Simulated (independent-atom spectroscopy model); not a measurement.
Model calculation of the angle-resolved photoelectron peak ratio of a uniform film on a substrate, with effective attenuation lengths from TPP-2M inelastic mean free paths (nominal band gaps) corrected for elastic scattering by the single-scattering albedo, Dirac-Hartree-Slater cross sections, magic-angle geometry in the dipole approximation. Angles are from the surface normal. Film LiNbO₃ (4.21 g/cm³) on InP (4.81 g/cm³), photon energy 1253.6 eV, peaks O 1s (film) and In 3d5/2 (substrate).

Attenuation lengths: 1.38 nm for the film peak in the film, 1.51 nm for the substrate peak in the film and 1.61 nm in the substrate.

Q: The model is R = R∞·[1 − exp(−d/(L_f cos θ))]/exp(−d/(L_s cos θ)), with L_f and L_s the lengths of the film and substrate peaks in the film, and R∞ = 0.4866 the ratio of the two bulk signals. How thick is the film?

```tsv
emission angle (°)	film/substrate ratio
0	28.8
10	30.7
20	37.6
30	54.6
40	102
45	159
50	283
```

A: d = 6.2 nm. At normal emission 1 − exp(−d/L_f) = 0.989 and exp(−d/L_s) = 0.0167, which gives R ≈ 28.8.
